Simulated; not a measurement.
Input:

Input:
```yaml
crystal:
  lattice:
    - [3.7648216771, 0.0, 0.0]
    - [0.0, 3.7648216771, 0.0]
    - [0.0, 0.0, 9.1020783212]
  atoms:
    - { symbol: Hf, position: [0.0, 0.5, 0.7628925364] }
    - { symbol: Hf, position: [0.5, 0.0, 0.2371074636] }
    - { symbol: Cu, position: [0.5, 0.5, 0.5] }
    - { symbol: Cu, position: [0.0, 0.0, 0.5] }
    - { symbol: Ge, position: [0.5, 0.5, 0.0] }
    - { symbol: Ge, position: [0.0, 0.0, 0.0] }
    - { symbol: Ge, position: [0.0, 0.5, 0.3252797073] }
    - { symbol: Ge, position: [0.5, 0.0, 0.6747202927] }
kpoints:
  mp_grid: { grid: [11, 11, 5] }
  band_path:
    path:
      - [[0.0, 0.0, 0.0], [0.0, 0.5, 0.0], [0.5, 0.5, 0.0], [0.0, 0.0, 0.0], [0.0, 0.0, 0.5], [0.0, 0.5, 0.5], [0.5, 0.5, 0.5], [0.0, 0.0, 0.5]]  # Γ-X-M-Γ-Z-R-A-Z
      - [[0.0, 0.5, 0.0], [0.0, 0.5, 0.5]]  # X-R
      - [[0.5, 0.5, 0.0], [0.5, 0.5, 0.5]]  # M-A
    npoints: 12
hamiltonian:
  xc: r2scan
  pseudopotentials: { kind: paw }
scf:
  n_extra_bands: 16
  convergence: { dr2_threshold: 0.0000000001 }
  occupations: { method: gaussian, width: 0.05 }
checkpoint: { write: metal.run }
output:
  forces: true
  stress: true
  eigenvalues: true
  cutoff_correction: 700 eV
  dos:
    e_range: [-15.0, 12.0]
    de: 0.05
    nscf_kmesh: { grid: [17, 17, 7] }
    projected: { site_lists: { cell: [Cu, Ge, Hf] } }
```

Output (shortened):

```
Pseudopotential: Hf, paw, valence charge 26
Pseudopotential: Cu, paw, valence charge 19
Pseudopotential: Ge, paw, valence charge 14
Functional definition: r2SCAN
Crystal: 8 atoms, lattice volume = 129.012 Å³
Basis set: ecut = 500 eV, 3281 PW (Γ), exchange–correlation on 120×120×288 points (64 copies of the dense FFT grid, shifted against one another)
Bands: 89, of which v1, the nominal top of the filled ones, is band 73 counted from 1 (72 counted from 0)
Symmetry: 16 space group operations
Space group: P4/nmm (ITA 129), of the structure as read, at distance tolerance 5.1e-5 Å
k-points: 63 of 605
SCF iter   1: F=—  HF=-61943.560313 eV  |F-HF|=—  |Δ(HF+E_count)|=         —  Δρ=2.44e-2  dr2=7.60e-1  dr2_τ=7.02e-2  ethr=1.77e-3  ⟨swp⟩=4.5  Hψ=16672  notcnv=0  defer=252
preconditioner: auto → Kerker (q_TF=auto, 2.785 Å⁻¹)
SCF iter   2: F=—  HF=-61943.595327 eV  |F-HF|=—  |Δ(HF+E_count)|=   3.50e-2  Δρ=1.34e-2  dr2=1.25e-1  dr2_τ=4.48e-3  ethr=5.21e-4  ⟨swp⟩=2.2  Hψ=11502  notcnv=0  defer=538
SCF iter   3: F=—  HF=-61943.550470 eV  |F-HF|=—  |Δ(HF+E_count)|=   4.49e-2  Δρ=7.05e-3  dr2=1.34e-1  dr2_τ=4.45e-4  ethr=8.53e-5  ⟨swp⟩=2.0  Hψ=10138  notcnv=0  defer=538
SCF iter   4: F=—  HF=-61943.542098 eV  |F-HF|=—  |Δ(HF+E_count)|=   8.37e-3  Δρ=2.75e-3  dr2=4.10e-2  dr2_τ=3.64e-4  ethr=8.53e-5  ⟨swp⟩=1.1  Hψ=6473  notcnv=0  defer=536
SCF iter   5: F=—  HF=-61943.538916 eV  |F-HF|=—  |Δ(HF+E_count)|=   3.18e-3  Δρ=1.12e-3  dr2=9.53e-3  dr2_τ=4.34e-5  ethr=2.81e-5  ⟨swp⟩=1.3  Hψ=5179  notcnv=0  defer=536
SCF iter   6: F=—  HF=-61943.539334 eV  |F-HF|=—  |Δ(HF+E_count)|=   4.18e-4  Δρ=5.34e-4  dr2=2.28e-3  dr2_τ=1.45e-5  ethr=6.53e-6  ⟨swp⟩=2.0  Hψ=6135  notcnv=0  defer=536
SCF iter   7: F=—  HF=-61943.538880 eV  |F-HF|=—  |Δ(HF+E_count)|=   4.53e-4  Δρ=6.01e-4  dr2=7.34e-4  dr2_τ=5.52e-6  ethr=1.56e-6  ⟨swp⟩=2.0  Hψ=8210  notcnv=0  defer=536
SCF iter   8: F=—  HF=-61943.538968 eV  |F-HF|=—  |Δ(HF+E_count)|=   8.73e-5  Δρ=1.36e-4  dr2=3.08e-5  dr2_τ=9.85e-7  ethr=5.03e-7  ⟨swp⟩=2.0  Hψ=6262  notcnv=0  defer=536
SCF iter  16: F=-61943.538984 eV  HF=-61943.538984 eV  |F-HF|=0.00e0  |Δ(HF+E_count)|=  1.60e-10  Δρ=2.00e-7  dr2=4.74e-11  dr2_τ=5.37e-13  ethr=1.00e-12  ⟨swp⟩=8.8  Hψ=24794  notcnv=0
SCF 1 converged in 16 iterations: F = -61943.538984 eV  dr2 = 4.74e-11
NSCF: frozen V_eff on 111 k-points
NSCF: frozen V_eff on 180 k-points
SCF converged after 16 iterations
Free energy (F): -61943.538984 eV
Harris-Foulkes:  -61943.538984 eV  (|F-HF|=0.00e0)
Internal energy: -61943.535169 eV  (E = F + TS)
E sigma→0 (E₀):  -61943.537077 eV
Entropy (-TS):   -0.003814 eV (-0.477 meV/atom)
Estimated correction to a cutoff of 700 eV: -0.009488 eV
Fermi energy:    16.425030 eV
--- Per-component energies (eV) ---
  E_band       = -1107.666469
  E_kinetic    = 1894.957955
  E_local      = -28650.460177  (includes V_loc(G=0)·N_el)
  E_nonlocal   = -29.565978
  E_hartree    = 13080.048961
  E_xc         = -1014.666661
  E_vxc        = -1114.099584  (∫ρ·V_xc dr)
  E_paw        = -25391.831213  (= ΣΔE_a)
  E_vpaw       = 568.705134  (= ΣTr[D̂ρ^β])
  E_aug_tail   = 0.000358  (compensation charges beyond the density's cutoff)
  E_vtau       = 62.698065  (kinetic-family band-sum trace: ∫τ·v_τ [+ j·A + Jᵃ·Aᵃ] dr)
  E_ewald      = -21827.716178
  E_core_change = -4.302235  (= ΣΔE_core)
  E_smearing   = -0.003814  (= −TS)
  E_closure    =  0.000000  (closes the sum)
  Σ components = -61943.538984   (vs F -61943.538984, Δ=0.00e0)
  [band-id]    e_kinetic+e_local+e_nonlocal+2·e_hartree+e_vxc+e_vpaw+e_augmentation_tail+e_vtau = -1107.666305   (vs E_band -1107.666469, Δ=1.64e-4)
--- Forces (eV/Å), atoms counted from 1 ---
  atom   1  Hf     0.00000000     0.00000000     0.00005720
  atom   2  Hf     0.00000000     0.00000000    -0.00005720
  atom   3  Cu     0.00000000     0.00000000     0.00000000
  atom   4  Cu     0.00000000     0.00000000     0.00000000
  atom   5  Ge     0.00000000     0.00000000     0.00000000
  atom   6  Ge     0.00000000     0.00000000     0.00000000
  atom   7  Ge     0.00000000     0.00000000     0.00003368
  atom   8  Ge     0.00000000     0.00000000    -0.00003368
  max |Σ_I F_I| component: 6.94e-18 eV/Å
--- Stress (GPa, compression-positive) ---
       -0.000984       0.000000       0.000000
        0.000000      -0.000984       0.000000
        0.000000       0.000000       0.001208
  P = ⅓ Tr σ = -0.0003 GPa (-0.003 kbar)
--- Band table (eV; the first three rows and the last of 63) ---
  k-point 0: bands = ["-100.4655", "-100.4604", "-56.3235", "-56.3170", "-56.2797", "-56.2797", "-56.2468", "-56.2468", "-47.3468", "-47.3467", "-15.4027", "-15.3939", "-15.3481", "-15.3481", "-15.3477", "-15.3477", "-8.7338", "-8.6293", "-8.5132", "-8.4974", …
  k-point 1: bands = ["-100.4655", "-100.4604", "-56.3235", "-56.3170", "-56.2797", "-56.2797", "-56.2468", "-56.2468", "-47.3468", "-47.3467", "-15.4021", "-15.3945", "-15.3481", "-15.3481", "-15.3477", "-15.3477", "-8.7338", "-8.6293", "-8.5132", "-8.4974", …
  k-point 2: bands = ["-100.4655", "-100.4604", "-56.3235", "-56.3170", "-56.2797", "-56.2797", "-56.2468", "-56.2468", "-47.3467", "-47.3467", "-15.4010", "-15.3956", "-15.3481", "-15.3481", "-15.3477", "-15.3477", "-8.7338", "-8.6293", "-8.5132", "-8.4974", …
  k-point 62: bands = ["-100.4630", "-100.4629", "-56.3203", "-56.3202", "-56.2831", "-56.2825", "-56.2447", "-56.2440", "-47.3427", "-47.3427", "-15.4274", "-15.4269", "-15.4252", "-15.4248", "-15.3794", "-15.3793", "-8.6158", "-8.6090", "-8.5146", …
```

Cost: very roughly 10 core-minutes on shared cores.

The first step of the workflow began from a Materials Project structure, measured or hypothetical; the Crystallography Open Database copy checked does not list it. Its standing as an ambient phase is unchecked. The cell was relaxed with r²SCAN under the symmetry of its start; whether a distortion lowers the energy is not shown. The run is not spin-polarised. Scalar-relativistic: spin–orbit coupling is off unless named, which matters more the heavier the elements.

Potentials: the later of the program's two PAW sets.

The program is a plane-wave DFT code.
